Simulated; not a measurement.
Ta2NTe2:
```xyz
5
Lattice="3.4522 0.0000 0.0000 -1.7261 2.9897 0.0000 0.0000 0.0000 39.0000" Properties=species:S:1:pos:R:3 pbc="T T F"
Te     0.0000     1.9931    16.4306
Ta     1.7261     0.9966    18.4593
N      0.0000     0.0000    19.5000
Ta     0.0000     1.9931    20.5407
Te     1.7261     0.9966    22.5694
```
Free-standing layer in the xy plane with vacuum along z and no interaction between images.

Relaxed with PBE. Special points in fractions of this cell's reciprocal vectors: Γ (0.000, 0.000, 0.000); M (0.500, 0.000, 0.000); K (0.333, 0.333, 0.000).

### Question
List the band energies nearest the Fermi level at these points for PBE with spin–orbit coupling in a plane-wave PAW code.

### Answer
In eV from the Fermi level; about four levels below and three above (degenerate sets whole), none deeper than 8.9 eV; points with the same levels are listed once.

```tsv
k	below	above
Γ	-0.75 -0.75 -0.43 -0.43	0.30 0.30 0.34 0.34
M	-1.53 -1.53 -1.37 -1.37	0.71 0.71 1.05 1.05
K	-0.55 -0.55 -0.45 -0.45	1.84 1.84 2.26 2.26
```

Space group P-3m1 (M2XT2 MXene (fcc sites)-type). The layer was typed in or built on a layer type; whether it exists free-standing was not checked. The PBE relaxation kept the symmetry of its start; whether a distortion lowers the energy is not shown. The workflow began spin-polarised and lost its moments.

Potentials: the later of the program's two PAW sets.
